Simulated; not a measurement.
Mg2ZnO3 in space group P-3m1 (No. 164; Mg on 2d, Zn on 1a, O on 2d, O on 1b), DFT-PBE with PAW potentials, all energies at zero smearing, with the estimated change up to a 700 eV cutoff added, with one set of potentials and settings (totals compare only within such a set). Cell of 6 atoms (2 Mg, 1 Zn, 3 O): -8874.853 eV.

```csv
element,reference phase,E (eV/atom)
Mg,"P6_3/mmc, 2 atoms in the cell",-1923.8026
Zn,"C2/m, 3 atoms in the cell",-3319.0295
O,"C2/m, 4 atoms in the cell, spin-polarised",-565.0000
```

Formation energy per atom, worked out: (-8874.853 − 2×(-1923.8026) − 1×(-3319.0295) − 3×(-565.0000))/6 = -2.203 eV/atom (-213 kJ per mol of atoms), at 0 K, without zero-point energy or fitted corrections.

The first step of the workflow began from a Materials Project structure, measured or hypothetical; the Crystallography Open Database copy checked does not list it. With Mg and Zn taken as one species the cell has the higher symmetry Fm-3m, so it may be an ordered model of a mixed-site phase. Its standing as an ambient phase is unchecked. The cell was relaxed with PBE under the symmetry of its start; its stability against distortions is not shown here. The references are the lowest solids computed at this level, not always the standard phases (solids in place of the gases).

Potentials: the later of the program's two PAW sets.
